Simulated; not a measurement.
Starting cell, TaS2 (CdI2 type):

```xyz
3
Lattice="3.3294 0.0000 0.0000 -1.6647 2.8833 0.0000 0.0000 0.0000 5.7862" Properties=species:S:1:pos:R:3 pbc="T T T"
Ta     0.0000     0.0000     0.0000
S      0.0000     1.9222     1.5443
S      1.6647     0.9611     4.2418
```

Scan: atom 3 (S, nearest neighbour Ta at 2.466 Å; its periodic images, 3.3 Å or more away, move with it) is displaced along Cartesian z, direction (0.000, 0.000, 1.000) in Cartesian axes, by s. The other atoms stay.

All values below come from PBE-D3(BJ) (plane waves to 420 eV, PAW, scalar-relativistic). k mesh 13×13×7 (Γ-centred), Fermi-Dirac smearing 0.05 eV. E stands for the smeared free energy. Stress and pressure are positive under compression. With partly filled bands, energies and forces of such displacements shift with the k mesh and the smearing. Spin-orbit coupling is left out, though Ta is heavy. TaS2 is run without spin polarisation. TaS2 was relaxed with its symmetry unable to fall. The PAW data are the program's earlier set. ΔE is measured from the undisplaced structure.

Question: Estimate the ΔE (meV/cell) and P (GPa) for s (Å) = -0.392, -0.294, -0.196, 0.196, 0.392.

Answer: 
| s (Å) | ΔE (meV/cell) | P (GPa) |
|---|---|---|
| -0.392 | 884 | -11.4 |
| -0.294 | 531 | -9.6 |
| -0.196 | 250 | -7.1 |
| 0.196 | 299 | 10.1 |
| 0.392 | 1259 | 23.2 |

(For displaced atoms, the force is minus the slope of the energy, and its curvature is a force constant, which sets phonon frequencies.)
